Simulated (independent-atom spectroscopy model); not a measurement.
Model calculation of the refractive index n = 1 − δ + i β from Henke atomic scattering factors, independent atoms; the tables cover 30 eV to 30 keV.

The intended calculation: PrMgSi₂, density 4.361 g/cm³, photon energy 22162.9 eV.

**Question.** This was typed. What does the program do?

```yaml
formula: PrMgSi2
density: 4.361   # g/cm3
photon_energy: 22.1629   # eV
```

**Answer.** It refuses the input: photon energy outside the tables. The energy was typed in keV where eV is read. The sound input gives δ = 1.643e-06 and β = 3.354e-08.
